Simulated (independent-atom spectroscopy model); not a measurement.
## CrAg₂O₄: calculated X-ray and electron spectroscopy data

Density 5.372 g/cm³ (from a DFT-relaxed cell); formula mass 332 g/mol; mass fractions Cr 15.7 %, Ag 65.0 %, O 19.3 %.

**X-ray fluorescence.** Simulated primary fluorescence of a thick homogeneous sample (Sherman equation, xraylib cascade cross sections); no secondary enhancement or detector response. Only a fixed set of main lines is modelled (Kα, Kβ; from Sc Lℓ, Lη, Lα, Lβ1-4,6,15, Lγ1-3; from Gd Mα and Mβ, which are rough), and Siegbahn partners within 80 eV are merged at their weighted mean. Lines under 1 keV or 0.3 % are left out.

Conditions: 40 keV photons, incidence 45°, take-off 45° from the surface.

| energy (keV) | assignment | relative intensity | depth (μm) |
| --- | --- | --- | --- |
| 2.984 | Ag Lα1,2 | 0.39 | 2.9 |
| 21.990 | Ag Kα2 | 52.4 | 56 |
| 22.163 | Ag Kα1 | 100.0 | 57 |
| 24.932 | Ag Kβ1,3 | 31.5 | 66 |
| 25.456 | Ag Kβ2 | 5.5 | 67 |

The depth is the 1/e sampling depth of each line in this geometry.

**Core-loss edges.** Simulated for a thin specimen: atoms × partial cross section (first Born approximation, Dirac-Hartree-Slater continuum), single scattering, no white lines or giant resonances. Listed are K, p, d and f edges from 35 to 3200 eV; where a pair is split by more than 0.35 of the window only the lower edge is given, and overlap of windows is ignored.

Conditions: 100 keV beam, collection semi-angle 10 mrad, window 100 eV.

```csv
edge (eV),assignment,relative intensity,cross section (b)
42,"Cr M2,3",68.5,74000
58,"Ag N2,3",100.0,54000
368,"Ag M4,5",24.2,13100
532,O K,5.2,1390
573,"Ag M2,3",2.6,1410
574,"Cr L2,3",3.8,4080
```

**Photoelectron survey.** Simulated without chemical shifts from Dirac-Slater cross sections, dipole angular factors and TPP-2M paths; analyser transmission is flat. The TPP-2M gap parameter is set to 0, which shortens the paths if the solid is an insulator. At this photon energy non-dipole terms are ignored and TPP-2M is extrapolated. Listed are full shells bound by more than 14 eV, with kinetic energy above 150 eV and area above 1 % of the strongest (a doublet is listed only if both partners pass the cuts on binding and kinetic energy, and then whole if its stronger partner passes 1 %); Auger lines and the 2s levels of N, O and F are left out, and shallow levels are bands in real solids.

Conditions: photon energy 5414.7 eV, 54.7° between source and analyser.

```
binding energy (eV)  assignment  relative intensity
               58.3    Ag 4p3/2                 4.9
               63.7    Ag 4p1/2                 2.8
               74.1       Cr 3s                 1.2
               97.0       Ag 4s                 3.8
              368.3    Ag 3d5/2                 9.6
              374.0    Ag 3d3/2                 6.8
              532.0        O 1s                 8.5
              573.0    Ag 3p3/2                28.2
              574.1    Cr 2p3/2                 4.4
              583.8    Cr 2p1/2                 2.3
              603.8    Ag 3p1/2                15.5
              696.0       Cr 2s                 7.9
              719.0       Ag 3s                17.5
             3351.0    Ag 2p3/2               100.0
             3524.0    Ag 2p1/2                52.0
             3806.0       Ag 2s                35.5
```

**X-ray optical constants.** Computed refractive index n = 1 − δ + iβ (Henke tables, independent atoms, no near-edge structure). The attenuation length counts photoabsorption alone, and no critical angle is given where β exceeds 0.3 δ.

```csv
hν (eV),δ,β,attenuation length (μm),critical angle (°)
91.84,6.433e-02,4.034e-02,0.0266,–
145,2.314e-02,4.828e-03,0.141,12.3
277,5.806e-03,1.409e-03,0.253,6.17
851,1.152e-03,6.062e-04,0.191,–
929.7,1.013e-03,4.495e-04,0.236,–
1253.6,5.944e-04,1.656e-04,0.475,1.98
1740,3.132e-04,5.376e-05,1.05,1.43
2293.2,1.778e-04,2.017e-05,2.13,1.08
6410,2.428e-05,2.653e-06,5.80,0.399
17479.3,3.270e-06,6.221e-08,90.7,0.147
```

The total electron density is 1.46 per Å³.
